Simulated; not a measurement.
A run. Input:

Input:
```yaml
crystal:
  lattice:
    - [3.4392075631, 0.0, 0.0]
    - [-1.7196037816, 2.9784411185, 0.0]
    - [0.0, 0.0, 5.801543011]
  atoms:
    - { symbol: Se, position: [0.3333333333, 0.6666666667, 0.2649880431] }
    - { symbol: Se, position: [0.6666666667, 0.3333333333, 0.7350119569] }
    - { symbol: Ti, position: [0.0, 0.0, 0.0] }
kpoints:
  mp_grid: { grid: [20, 20, 10] }
hamiltonian:
  xc: lda
  pseudopotentials: { kind: paw }
scf:
  occupations: { method: fermi_dirac, width: 0.1 }
elastic: { mode: relaxed_ion, stencil: two_point, amplitude: 0.005, f_tol: 0.0005 }
```

Output (shortened):

```
Pseudopotential: Se, paw, valence charge 16
Pseudopotential: Ti, paw, valence charge 12
Functional definition: SPW92
Crystal: 3 atoms, lattice volume = 59.428 Å³
Basis set: ecut = 420 eV, 1135 PW (Γ)
Bands: 27, of which v1, the nominal top of the filled ones, is band 22 counted from 1 (21 counted from 0)
Symmetry: 12 space group operations
Space group: P-3m1 (ITA 164), of the structure as read, at distance tolerance 3.9e-5 Å
k-points: 396 of 4000
SCF 1 converged in 10 iterations: F = -13220.317211 eV  dr2 = 2.52e-14
relax step   1: F+E_penalty+E_count = -13220.31721083 eV  Δ(F+E_penalty+E_count) = +0.000e0 eV  max|allowed force component| = 8.390e-3 eV/Å  Δτ_max = 0.0000 Å  (10 SCF iters, accepted)
Crystal: 3 atoms, lattice volume = 59.428 Å³
SCF 2 converged in 11 iterations: F = -13220.317214 eV  dr2 = 3.81e-14
relax step   2: F+E_penalty+E_count = -13220.31721421 eV  Δ(F+E_penalty+E_count) = -3.374e-6 eV  max|allowed force component| = 5.385e-3 eV/Å  Δτ_max = 0.0011 Å  (11 SCF iters, accepted)
Crystal: 3 atoms, lattice volume = 59.428 Å³
SCF 3 converged in 8 iterations: F = -13220.317217 eV  dr2 = 3.88e-15
relax step   3: F+E_penalty+E_count = -13220.31721658 eV  Δ(F+E_penalty+E_count) = -2.367e-6 eV  max|allowed force component| = 1.950e-6 eV/Å  Δτ_max = 0.0004 Å  (8 SCF iters, accepted)
Crystal: 3 atoms, lattice volume = 59.428 Å³
SCF 4 converged in 8 iterations: F = -13220.317217 eV  dr2 = 5.01e-14
Crystal: 3 atoms, lattice volume = 59.131 Å³
Symmetry: 4 space group operations
k-points: 1062 of 4000
SCF 5 converged in 11 iterations: F = -13220.316580 eV  dr2 = 9.75e-15
relax step   1: F+E_penalty+E_count = -13220.31658022 eV  Δ(F+E_penalty+E_count) = +0.000e0 eV  max|allowed force component| = 4.065e-2 eV/Å  Δτ_max = 0.0000 Å  (11 SCF iters, accepted)
Crystal: 3 atoms, lattice volume = 59.131 Å³
SCF 6 converged in 9 iterations: F = -13220.316736 eV  dr2 = 1.19e-14
relax step   2: F+E_penalty+E_count = -13220.31673554 eV  Δ(F+E_penalty+E_count) = -1.553e-4 eV  max|allowed force component| = 5.180e-3 eV/Å  Δτ_max = 0.0035 Å  (9 SCF iters, accepted)
Crystal: 3 atoms, lattice volume = 59.131 Å³
SCF 7 converged in 7 iterations: F = -13220.316739 eV  dr2 = 2.03e-14
relax step   3: F+E_penalty+E_count = -13220.31673938 eV  Δ(F+E_penalty+E_count) = -3.837e-6 eV  max|allowed force component| = 1.964e-3 eV/Å  Δτ_max = 0.0005 Å  (7 SCF iters, accepted)
Crystal: 3 atoms, lattice volume = 59.131 Å³
SCF 8 converged in 7 iterations: F = -13220.316740 eV  dr2 = 1.80e-14
relax step   4: F+E_penalty+E_count = -13220.31674007 eV  Δ(F+E_penalty+E_count) = -6.905e-7 eV  max|allowed force component| = 2.016e-5 eV/Å  Δτ_max = 0.0003 Å  (7 SCF iters, accepted)
Crystal: 3 atoms, lattice volume = 59.131 Å³
SCF 9 converged in 2 iterations: F = -13220.316740 eV  dr2 = 2.51e-14
Crystal: 3 atoms, lattice volume = 59.725 Å³
SCF 10 converged in 11 iterations: F = -13220.316367 eV  dr2 = 1.21e-14
relax step   1: F+E_penalty+E_count = -13220.31636685 eV  Δ(F+E_penalty+E_count) = +0.000e0 eV  max|allowed force component| = 3.953e-2 eV/Å  Δτ_max = 0.0000 Å  (11 SCF iters, accepted)
Crystal: 3 atoms, lattice volume = 59.725 Å³
SCF 11 converged in 9 iterations: F = -13220.316522 eV  dr2 = 1.19e-14
relax step   2: F+E_penalty+E_count = -13220.31652203 eV  Δ(F+E_penalty+E_count) = -1.552e-4 eV  max|allowed force component| = 1.964e-3 eV/Å  Δτ_max = 0.0037 Å  (9 SCF iters, accepted)
Crystal: 3 atoms, lattice volume = 59.725 Å³
SCF 12 converged in 7 iterations: F = -13220.316522 eV  dr2 = 1.67e-14
relax step   3: F+E_penalty+E_count = -13220.31652243 eV  Δ(F+E_penalty+E_count) = -4.021e-7 eV  max|allowed force component| = 5.499e-6 eV/Å  Δτ_max = 0.0002 Å  (7 SCF iters, accepted)
Crystal: 3 atoms, lattice volume = 59.725 Å³
SCF 13 converged in 2 iterations: F = -13220.316522 eV  dr2 = 1.38e-14
Crystal: 3 atoms, lattice volume = 59.131 Å³
SCF 14 converged in 10 iterations: F = -13220.316423 eV  dr2 = 2.25e-14
relax step   1: F+E_penalty+E_count = -13220.31642275 eV  Δ(F+E_penalty+E_count) = +0.000e0 eV  max|allowed force component| = 7.482e-2 eV/Å  Δτ_max = 0.0000 Å  (10 SCF iters, accepted)
Crystal: 3 atoms, lattice volume = 59.131 Å³
SCF 15 converged in 9 iterations: F = -13220.316873 eV  dr2 = 3.67e-14
relax step   2: F+E_penalty+E_count = -13220.31687285 eV  Δ(F+E_penalty+E_count) = -4.501e-4 eV  max|allowed force component| = 1.032e-3 eV/Å  Δτ_max = 0.0061 Å  (9 SCF iters, accepted)
Crystal: 3 atoms, lattice volume = 59.131 Å³
SCF 16 converged in 6 iterations: F = -13220.316873 eV  dr2 = 8.41e-14
relax step   3: F+E_penalty+E_count = -13220.31687294 eV  Δ(F+E_penalty+E_count) = -8.606e-8 eV  max|allowed force component| = 3.060e-6 eV/Å  Δτ_max = 0.0001 Å  (6 SCF iters, accepted)
Crystal: 3 atoms, lattice volume = 59.131 Å³
SCF 17 converged in 2 iterations: F = -13220.316873 eV  dr2 = 9.85e-14
Crystal: 3 atoms, lattice volume = 59.725 Å³
SCF 18 converged in 11 iterations: F = -13220.316516 eV  dr2 = 9.48e-16
relax step   1: F+E_penalty+E_count = -13220.31651605 eV  Δ(F+E_penalty+E_count) = +0.000e0 eV  max|allowed force component| = 7.438e-2 eV/Å  Δτ_max = 0.0000 Å  (11 SCF iters, accepted)
Crystal: 3 atoms, lattice volume = 59.725 Å³
SCF 19 converged in 9 iterations: F = -13220.316974 eV  dr2 = 3.24e-14
relax step   2: F+E_penalty+E_count = -13220.31697382 eV  Δ(F+E_penalty+E_count) = -4.578e-4 eV  max|allowed force component| = 1.748e-3 eV/Å  Δτ_max = 0.0060 Å  (9 SCF iters, accepted)
Crystal: 3 atoms, lattice volume = 59.725 Å³
SCF 20 converged in 7 iterations: F = -13220.316974 eV  dr2 = 6.91e-14
relax step   3: F+E_penalty+E_count = -13220.31697407 eV  Δ(F+E_penalty+E_count) = -2.519e-7 eV  max|allowed force component| = 6.054e-6 eV/Å  Δτ_max = 0.0001 Å  (7 SCF iters, accepted)
Crystal: 3 atoms, lattice volume = 59.725 Å³
SCF 21 converged in 3 iterations: F = -13220.316974 eV  dr2 = 1.98e-16
Crystal: 3 atoms, lattice volume = 59.428 Å³
SCF 22 converged in 10 iterations: F = -13220.316831 eV  dr2 = 1.58e-14
relax step   1: F+E_penalty+E_count = -13220.31683125 eV  Δ(F+E_penalty+E_count) = +0.000e0 eV  max|allowed force component| = 4.099e-2 eV/Å  Δτ_max = 0.0000 Å  (10 SCF iters, accepted)
Crystal: 3 atoms, lattice volume = 59.428 Å³
SCF 23 converged in 9 iterations: F = -13220.317057 eV  dr2 = 1.81e-15
relax step   2: F+E_penalty+E_count = -13220.31705741 eV  Δ(F+E_penalty+E_count) = -2.262e-4 eV  max|allowed force component| = 1.776e-2 eV/Å  Δτ_max = 0.0039 Å  (9 SCF iters, accepted)
Crystal: 3 atoms, lattice volume = 59.428 Å³
SCF 24 converged in 8 iterations: F = -13220.317109 eV  dr2 = 3.58e-14
relax step   3: F+E_penalty+E_count = -13220.31710940 eV  Δ(F+E_penalty+E_count) = -5.198e-5 eV  max|allowed force component| = 2.691e-3 eV/Å  Δτ_max = 0.0029 Å  (8 SCF iters, accepted)
Crystal: 3 atoms, lattice volume = 59.428 Å³
SCF 25 converged in 7 iterations: F = -13220.317110 eV  dr2 = 3.38e-14
relax step   4: F+E_penalty+E_count = -13220.31711000 eV  Δ(F+E_penalty+E_count) = -6.057e-7 eV  max|allowed force component| = 6.854e-6 eV/Å  Δτ_max = 0.0002 Å  (7 SCF iters, accepted)
Crystal: 3 atoms, lattice volume = 59.428 Å³
SCF 26 converged in 2 iterations: F = -13220.317110 eV  dr2 = 3.43e-14
Crystal: 3 atoms, lattice volume = 59.428 Å³
SCF 27 converged in 10 iterations: F = -13220.316835 eV  dr2 = 1.56e-14
relax step   1: F+E_penalty+E_count = -13220.31683497 eV  Δ(F+E_penalty+E_count) = +0.000e0 eV  max|allowed force component| = 4.044e-2 eV/Å  Δτ_max = 0.0000 Å  (10 SCF iters, accepted)
Crystal: 3 atoms, lattice volume = 59.428 Å³
SCF 28 converged in 9 iterations: F = -13220.317112 eV  dr2 = 6.17e-15
relax step   2: F+E_penalty+E_count = -13220.31711187 eV  Δ(F+E_penalty+E_count) = -2.769e-4 eV  max|allowed force component| = 1.175e-3 eV/Å  Δτ_max = 0.0067 Å  (9 SCF iters, accepted)
Crystal: 3 atoms, lattice volume = 59.428 Å³
SCF 29 converged in 7 iterations: F = -13220.317112 eV  dr2 = 5.11e-15
relax step   3: F+E_penalty+E_count = -13220.31711203 eV  Δ(F+E_penalty+E_count) = -1.625e-7 eV  max|allowed force component| = 8.795e-6 eV/Å  Δτ_max = 0.0001 Å  (7 SCF iters, accepted)
Crystal: 3 atoms, lattice volume = 59.428 Å³
SCF 30 converged in 2 iterations: F = -13220.317112 eV  dr2 = 2.13e-15
SCF converged after 8 iterations
Stability not checked: this state was not tested for a lower state beside it, because too few of the mixer's solves of this state at the end of the SCF gave a …
Free energy (F): -13220.317217 eV
Harris-Foulkes:  -13220.317217 eV  (|F-HF|=3.64e-12)
Internal energy: -13220.283729 eV  (E = F + TS)
E sigma→0 (E₀):  -13220.300473 eV
Entropy (-TS):   -0.033487 eV (-11.162 meV/atom)
Fermi energy:    10.718613 eV
--- Per-component energies (eV) ---
  E_band       = -877.720457
  E_kinetic    = 513.621826
  E_local      = -5451.122514  (includes V_loc(G=0)·N_el)
  E_nonlocal   = -1167.597790
  E_hartree    = 2646.130786
  E_xc         = -306.258900
  E_vxc        = -321.734055  (∫ρ·V_xc dr)
  E_paw        = -4652.040992  (= ΣΔE_a)
  E_vpaw       = 256.851591  (= ΣTr[D̂ρ^β])
  E_aug_tail   = -0.001084  (compensation charges beyond the density's cutoff)
  E_ewald      = -4807.775737
  E_core_change = 4.760675  (= ΣΔE_core)
  E_smearing   = -0.033487  (= −TS)
  E_closure    =  0.000000  (closes the sum)
  Σ components = -13220.317217   (vs F -13220.317217, Δ=0.00e0)
--- Forces (eV/Å), atoms counted from 1 ---
  atom   1  Se     0.00000000     0.00000000    -0.00000183
  atom   2  Se     0.00000000     0.00000000     0.00000183
  atom   3  Ti     0.00000000     0.00000000     0.00000000
  max |Σ_I F_I| component: 2.31e-18 eV/Å
--- Stress (GPa, compression-positive) ---
       -0.061244       0.000000       0.000000
        0.000000      -0.061244       0.000000
        0.000000       0.000000       0.022267
  P = ⅓ Tr σ = -0.0334 GPa (-0.334 kbar)
--- Band table (eV; the first three rows and the last of 396) ---
  k-point 0: bands = ["-46.0257", "-36.8077", "-36.8077", "-36.8072", "-36.8072", "-36.7994", "-36.7994", "-36.7988", "-36.7988", "-36.7962", "-36.7956", "-22.5949", "-22.5613", "-22.5613", "-3.6799", "-1.9581", "4.8778", "8.4808", "8.4808", "11.1993", …
  k-point 1: bands = ["-46.0257", "-36.8077", "-36.8077", "-36.8071", "-36.8071", "-36.7994", "-36.7994", "-36.7988", "-36.7988", "-36.7962", "-36.7956", "-22.5949", "-22.5613", "-22.5613", "-3.6487", "-2.0168", "4.9953", "8.4884", "8.4884", "10.6525", …
  k-point 2: bands = ["-46.0257", "-36.8079", "-36.8079", "-36.8069", "-36.8069", "-36.7994", "-36.7994", "-36.7989", "-36.7989", "-36.7961", "-36.7956", "-22.5949", "-22.5613", "-22.5613", "-3.5568", "-2.1787", "5.3320", "8.5087", "8.5087", "9.9089", …
  k-point 395: bands = ["-46.0130", "-36.8077", "-36.8067", "-36.8067", "-36.8048", "-36.7992", "-36.7991", "-36.7989", "-36.7985", "-36.7943", "-36.7943", "-22.6565", "-22.6426", "-22.5607", "-1.6365", "-1.5740", "6.0575", "6.1170", "6.9250", "7.2640", …
--- Elastic constants: 3 strain directions × 2 members + reference (group order 12) ---
  dense FFT box of the reference and of every strained cell: 24×24×40
  strains applied: 11, 33, 23; error gains …
  reference relaxed by the batch: 3 steps …
  largest displacement 6.8e-4 Å; the constants are those of the deck's cell at these positions:
  atoms:
    - { symbol: Se, position: [0.3333333333333333, 0.6666666666666666, 0.2651060450429131] }
    - { symbol: Se, position: [0.6666666666666665, 0.33333333333333326, 0.7348939549570869] }
    - { symbol: Ti, position: [0.0, 0.0, 0.0] }
  C = ∂σ_k/∂η_j (tension-positive GPa; Voigt order 11 22 33 23 13 12):
       126.216     29.139     21.208     -6.590      0.000      0.000
        29.139    126.216     21.208      6.590      0.000      0.000
        21.283     21.283     63.347      0.000      0.000      0.000
        -6.596      6.596      0.000     22.448      0.000      0.000
         0.000      0.000      0.000      0.000     22.448     -6.596
         0.000      0.000      0.000      0.000     -6.590     48.538
  reference stress σ⁰ (GPa):      0.061      0.061     -0.022      0.000      0.000      0.000
  moduli (Voigt/Reuss/Hill, GPa): K = 51.00/45.36/48.18   G = 34.96/29.42/32.19   E = 78.98   ν = 0.227
  mechanically stable: yes (min eigenvalue of sym C = 20.88 GPa)
  strain η (Voigt 11):  stress-route row diagonal C_11 = 126.22 GPa, energy-path curvature d²(F+E_count+ΔE)/dδ²/Ω₀ = 126.24 GPa
         δ    σ_11 (GPa)             F (eV)   n_scf  n_hpsi   n_pw
    -5.000e-3      -0.5784      -13220.3167401       2  223868   1180   relax 4 steps, max|allowed force component| 2.02e-5 eV/Å
     5.000e-3       0.6837      -13220.3165224       2  225536   1184   relax 3 steps, max|allowed force component| 5.50e-6 eV/Å
  strain η (Voigt 33):  stress-route row diagonal C_33 = 63.35 GPa, energy-path curvature d²(F+E_count+ΔE)/dδ²/Ω₀ = 63.06 GPa
         δ    σ_33 (GPa)             F (eV)   n_scf  n_hpsi   n_pw
    -5.000e-3      -0.3539      -13220.3168729       2   84550   1178   relax 3 steps, max|allowed force component| 3.06e-6 eV/Å
     5.000e-3       0.2795      -13220.3169741       3  118648   1186   relax 3 steps, max|allowed force component| 6.05e-6 eV/Å
  strain η (Voigt 23):  stress-route row diagonal C_44 = 22.45 GPa, energy-path curvature d²(F+E_count+ΔE)/dδ²/Ω₀ = 22.41 GPa
         δ    σ_23 (GPa)             F (eV)   n_scf  n_hpsi   n_pw
    -5.000e-3      -0.1136      -13220.3171100       2  225767   1178   relax 4 steps, max|allowed force component| 6.85e-6 eV/Å
     5.000e-3       0.1109      -13220.3171120       2  224760   1178   relax 3 steps, max|allowed force component| 8.80e-6 eV/Å
```

Cost: around 19 core-minutes (rough) on shared cores.

The LDA relaxation kept the symmetry of its start; of distortions, only those at the zone centre were tested. The run is not spin-polarised. A crystal of weakly bound layers computed without a dispersion correction: the cell and the soft elastic constants depend strongly on that. As this level gives no gap, shear constants depend on the k-mesh and smearing (Fermi–Dirac, 0.1 eV here). Scalar-relativistic: spin–orbit coupling is off unless named, which matters more the heavier the elements.

Potentials: the later of the program's two PAW sets.

The program is a plane-wave DFT code.
